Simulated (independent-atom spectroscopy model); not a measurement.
## X-ray reflectivity of HfO₂ / AlAs / BN / GaAs

Model calculation of the specular X-ray reflectivity by Parratt recursion with Névot-Croce roughness and Henke factors; no beam divergence or background; θ is the grazing angle of incidence, not 2θ. Photon energy 8047.8 eV; layers from the top.

| layer | density (g/cm³) | thickness (nm) | roughness of its top (nm) |
| --- | --- | --- | --- |
| HfO₂ | 8.59 | 5.94 | 0.67 |
| AlAs | 3.71 | 1.92 | 0.2 |
| BN | 1.96 | 12.2 | 0.64 |
| GaAs | 5.32 | substrate | 0.98 |

| θ (°) | log₁₀ R |
| --- | --- |
| 0.1 | -0.02 |
| 0.15 | -0.03 |
| 0.2 | -0.04 |
| 0.25 | -0.11 |
| 0.3 | -0.07 |
| 0.35 | -0.33 |
| 0.4 | -0.73 |
| 0.45 | -0.83 |
| 0.5 | -0.91 |
| 0.55 | -1.21 |
| 0.6 | -1.75 |
| 0.65 | -2.20 |
| 0.7 | -2.28 |
| 0.75 | -2.65 |
| 0.8 | -3.87 |
| 0.85 | -3.28 |
| 0.9 | -2.93 |
| 0.95 | -3.03 |
| 1 | -3.22 |
| 1.05 | -3.11 |
| 1.1 | -3.01 |
| 1.15 | -3.09 |
| 1.2 | -3.30 |
| 1.25 | -3.49 |
| 1.3 | -3.58 |
| 1.35 | -3.69 |
| 1.4 | -3.96 |
| 1.45 | -4.45 |
| 1.5 | -5.24 |
| 1.55 | -6.36 |
| 1.6 | -5.33 |
| 1.65 | -4.76 |
| 1.7 | -4.47 |
| 1.75 | -4.34 |
| 1.8 | -4.31 |
| 1.85 | -4.34 |
| 1.9 | -4.38 |
| 1.95 | -4.45 |
| 2 | -4.55 |
| 2.05 | -4.69 |

The reflectivity stays below one half from 0.35° on. Away from its ends the grid shows 4 minima deeper than 0.02 in log₁₀ R, and log₁₀ R is -4.7 at 2.05°.
